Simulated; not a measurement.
A comparison from first-principles data. Bulk modulus and its pressure derivative give the pressure that a small compression needs; a soft, simple solid makes a sensitive pressure gauge, a stiff one a good anvil or seat.

The yardstick is Si. Hydrostatic compression by 5 % of the volume (V₀/V = 1.0526), no change of phase.

Computed with a plane-wave PAW program. B₀, B₀′: r²SCAN, Birch–Murnaghan fit of energy against volume; volume per atom: r²SCAN, relaxed cell.

Runs started from generated or typed cells of the structure named: CdSe; HfN; Si; TiO2. No claim is made that these are known or stable phases: ZrO2 (Pnma, oP12). Over 15 meV/atom above the lowest phase of their formula at hand: ZrO2 (Pnma, oP12) (27 meV/atom, r²SCAN). Spin–orbit coupling is left out unless named.

Definitions used: linear estimate = B₀ × compression; P = (B₀/B₀′)[(V₀/V)^B₀′ − 1]; modulus under load = B₀ + B₀′P; relative pressure = P/P_ref.

| crystal | B₀ (GPa) | B₀′ | V (Å³/atom) | linear estimate (GPa) | Murnaghan pressure (GPa) | modulus there (GPa) | pressure (relative) |
|---|---|---|---|---|---|---|---|
| CdSe (zinc blende) | 51.5 | 4.6 | 28.84 | 2.6 | 2.977 | 65.2 | 0.54 |
| HfN (rock salt) | 282 | 4.2 | 11.59 | 14 | 8.872 | 319 | 1.60 |
| α-cristobalite SiO2 | 15.0 | 4.0 | 14.33 | 0.75 | 0.8535 | 18.4 | 0.154 |
| Si (diamond type), reference | 96.8 | 4.2 | 20.17 | 4.8 | 5.537 | 120 | 1.00 |
| ZrO2 (Pnma, oP12) | 166 | 4.5 | 11.94 | 8.3 | 9.571 | 209 | 1.73 |
| TiO2 (anatase) | 188 | 2.5 | 11.40 | 9.4 | 10.28 | 214 | 1.86 |

Problem. In one row the value of «Murnaghan pressure (GPa)» was worked out wrongly and carried along the row. Which row, and what follows once it is corrected?

Solution. The row of HfN shows 8.872. From its own inputs, P = (282/4.2) × (1.0526^4.2 − 1) = 16.13 GPa. Carried on: modulus there: 282 + 4.2 × 16.13 = 350 GPa; relative pressure: 16.13/5.537 = 2.9. The other rows agree with the rules.

With the correction: In order of relative pressure, highest first: HfN (2.9 ± 0.15), TiO2 (1.86 ± 0.095), ZrO2 (Pnma, oP12) (1.73 ± 0.088), Si (1.00 ± 0.051), CdSe (0.54 ± 0.027), α-cristobalite SiO2 (0.154 ± 0.0079). The ± follows from allowances picked for this note (B₀ 5 %, B₀′ 0.4), carried to first order and added in quadrature, each row's own inputs moving alone; ≈ joins neighbours closer than their two ± added in quadrature. At the edge of that rule, so that a last digit could turn the call: TiO2 and ZrO2 (Pnma, oP12).

B₀′ is the least certain number of such a fit, often by half a unit. Where several phases of a formula are at hand, those over 0.1 eV/atom above the lowest were not drawn (by r²SCAN where it compared them, else by the largest value; a layered or molecular lowest phase counts only with a dispersion term); other phases could lie lower still. Rows were sampled with a lean to familiar crystals, related or not, whatever their agreement with measurement; tables with many equal figures were not kept. Limits of the draw: no layered crystals, B₀′ of 2 to 8; no unfamiliar magnets, and cubic perovskites only if shown or known to be stable. As a rule kept out of such tables: 4f compounds, open-shell compounds run without a Hubbard term, cells found unstable in the tests at hand, cells close to a higher symmetry, and runs set to a pressure or over 12 % in volume from the crystal's fullest run.
